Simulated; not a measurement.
W2C (CdI2 type, space group P-3m1)

```yaml
crystal:
  lattice:
    - [3.03475, 0.00000, 0.00000]
    - [-1.51737, 2.62817, 0.00000]
    - [0.00000, 0.00000, 4.65634]
  atoms:
    - { symbol: C, position: [0.00000, 0.00000, 0.00000] }
    - { symbol: W, position: [0.33333, 0.66667, 0.25517] }
    - { symbol: W, position: [0.66667, 0.33333, 0.74483] }
```

Scan: atom 3 (W, nearest neighbour C at 2.117 Å; its periodic images, 3.0 Å or more away, move with it) is displaced along Cartesian [110], direction (0.707, 0.707, 0.000) in Cartesian axes, by s. The other atoms stay.

Level of theory: PBE-D3(BJ) (plane waves to 420 eV, PAW, scalar-relativistic). k mesh 14×14×8 (Γ-centred), Fermi-Dirac smearing 0.05 eV. Energies are smeared free energies. With partly filled bands, energies and forces of such displacements shift with the k mesh and the smearing. Spin-orbit coupling is left out, though W is heavy. W2C is run without spin polarisation. W2C was placed on the CdI2 prototype; in this space group it isn't among the measured cells at hand, so whether it has been observed is unchecked. W2C was relaxed with its symmetry unable to fall. The zero of ΔE is the undisplaced structure.

### Question
Estimate the ΔE (meV/cell) for s (Å) = -0.336, -0.252, -0.168, -0.084, 0.084, 0.252, 0.336, 0.420.

### Answer
```tsv
s (Å)	ΔE (meV/cell)
-0.336	725
-0.252	382
-0.168	157
-0.084	37
0.084	33
0.252	280
0.336	494
0.420	768
```

(For displaced atoms, the force is minus the slope of the energy, and its curvature is a force constant, which sets phonon frequencies.)
